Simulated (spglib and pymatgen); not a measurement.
```cif
data_Cd5I10
_chemical_formula_sum 'Cd5 I10'
_space_group_name_H-M_alt 'P-3m1'
_space_group_IT_number 164
_space_group_name_Hall '-P 3 2"'
_cell_length_a 4.28935
_cell_length_b 4.28935
_cell_length_c 36.37279
_cell_angle_alpha 90.000
_cell_angle_beta 90.000
_cell_angle_gamma 120.000
loop_
_atom_site_label
_atom_site_type_symbol
_atom_site_symmetry_multiplicity
_atom_site_Wyckoff_symbol
_atom_site_fract_x
_atom_site_fract_y
_atom_site_fract_z
_atom_site_occupancy
Cd1 Cd 2 d 0.33333 0.66667 0.19985 1
Cd2 Cd 2 c 0.00000 0.00000 0.40006 1
Cd3 Cd 1 a 0.00000 0.00000 0.00000 1
I1 I 2 d 0.33333 0.66667 0.04732 1
I2 I 2 d 0.66667 0.33333 0.15256 1
I3 I 2 d 0.33333 0.66667 0.44731 1
I4 I 2 d 0.66667 0.33333 0.35268 1
I5 I 2 c 0.00000 0.00000 0.24720 1
```

Compute the powder pattern for Fe Kα radiation (λ = 1.93735 Å).

Simulated powder pattern, Fe Kα, λ = 1.93735 Å (kinematic, ideal powder, no thermal factors, no anomalous dispersion; the 30 strongest lines at most, above 1 %, up to 2θ = 90°):

| 2θ (°) | d (Å) | I/Imax (%) | hkl |
|---|---|---|---|
| 15.30 | 7.275 | 64 | (0005) |
| 30.87 | 3.640 | 3.5 | (1 0 -1 2)+(0 1 -1 2) |
| 30.89 | 3.637 | 12 | (0 0 0 10) |
| 31.65 | 3.552 | 12 | (0 1 -1 3)+(1 0 -1 3) |
| 32.72 | 3.439 | 14 | (1 0 -1 4)+(0 1 -1 4) |
| 34.05 | 3.308 | 100 | (0 1 -1 5)+(1 0 -1 5) |
| 35.62 | 3.167 | 29 | (1 0 -1 6)+(0 1 -1 6) |
| 37.39 | 3.022 | 16 | (0 1 -1 7)+(1 0 -1 7) |
| 39.36 | 2.877 | 37 | (1 0 -1 8)+(0 1 -1 8) |
| 41.49 | 2.735 | 12 | (0 1 -1 9)+(1 0 -1 9) |
| 43.77 | 2.599 | 16 | (0 1 -1 10)+(1 0 -1 10) |
| 46.18 | 2.470 | 11 | (1 0 -1 11)+(0 1 -1 11) |
| 48.72 | 2.348 | 21 | (0 1 -1 12)+(1 0 -1 12) |
| 51.37 | 2.235 | 9.6 | (1 0 -1 13)+(0 1 -1 13) |
| 53.70 | 2.145 | 59 | (1 1 -2 0) |
| 54.13 | 2.129 | 9.7 | (0 1 -1 14)+(1 0 -1 14) |
| 56.18 | 2.057 | 14 | (1 1 -2 5) |
| 56.99 | 2.031 | 24 | (1 0 -1 15)+(0 1 -1 15) |
| 63.00 | 1.854 | 3.6 | (1 0 -1 17)+(0 1 -1 17) |
| 63.25 | 1.847 | 9.7 | (1 1 -2 10) |
| 64.37 | 1.819 | 11 | (0 0 0 20) |
| 65.13 | 1.800 | 16 | (2 0 -2 5)+(0 2 -2 5) |
| 66.11 | 1.776 | 5.0 | (0 2 -2 6)+(2 0 -2 6) |
| 68.58 | 1.719 | 7.5 | (0 2 -2 8)+(2 0 -2 8) |
| 71.69 | 1.654 | 3.8 | (2 0 -2 10)+(0 2 -2 10) |
| 75.42 | 1.584 | 6.0 | (2 0 -2 12)+(0 2 -2 12) |
| 79.75 | 1.511 | 3.3 | (2 0 -2 14)+(0 2 -2 14) |
| 82.14 | 1.475 | 8.9 | (0 2 -2 15)+(2 0 -2 15) |
| 88.59 | 1.387 | 29 | (1 1 -2 20) |
| 89.28 | 1.379 | 15 | (1 2 -3 5)+(2 1 -3 5) |

The structure is the DFT-relaxed one (GGA, GGA+U or r2SCAN) of Materials Project entry mp-567359. By spglib and pymatgen, symprec 0.01 Å.
